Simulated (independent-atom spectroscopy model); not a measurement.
## X-ray reflectivity of Ta / BaTiO₃ / La₂O₃ / SiO₂

Model calculation of the specular X-ray reflectivity by Parratt recursion with Névot-Croce roughness and Henke factors; no beam divergence or background; θ is the grazing angle of incidence, not 2θ. Photon energy 10000 eV; layers from the top.

```tsv
layer	density (g/cm³)	thickness (nm)	roughness of its top (nm)
Ta	14.85	40.2	0.15
BaTiO₃	5.31	5.05	0.7
La₂O₃	5.99	31.7	0.97
SiO₂	2.2	substrate	0.6
```

```
θ (°)  log₁₀ R
 0.06    -0.02
 0.07    -0.03
 0.08    -0.03
 0.09    -0.04
  0.1    -0.04
 0.11    -0.04
 0.12    -0.05
 0.13    -0.05
 0.14    -0.06
 0.15    -0.06
 0.16    -0.07
 0.17    -0.07
 0.18    -0.08
 0.19    -0.08
  0.2    -0.09
 0.21    -0.10
 0.22    -0.10
 0.23    -0.11
 0.24    -0.12
 0.25    -0.13
 0.26    -0.14
 0.27    -0.15
 0.28    -0.16
 0.29    -0.17
  0.3    -0.19
 0.31    -0.20
 0.32    -0.22
 0.33    -0.25
 0.34    -0.28
 0.35    -0.33
 0.36    -0.38
 0.37    -0.45
 0.38    -0.53
 0.39    -0.62
  0.4    -0.72
 0.41    -0.81
 0.42    -0.89
 0.43    -0.95
 0.44    -1.03
 0.45    -1.12
 0.46    -1.20
 0.47    -1.23
 0.48    -1.25
 0.49    -1.32
  0.5    -1.41
 0.51    -1.49
 0.52    -1.54
 0.53    -1.55
 0.54    -1.53
 0.55    -1.57
 0.56    -1.68
 0.57    -1.78
 0.58    -1.81
 0.59    -1.81
  0.6    -1.82
 0.61    -1.80
 0.62    -1.82
 0.63    -1.92
 0.64    -2.07
 0.65    -2.11
```

The reflectivity stays below one half from 0.35° on. Away from its ends the grid shows no minima deeper than 0.02 in log₁₀ R, and log₁₀ R is -2.1 at 0.65°.
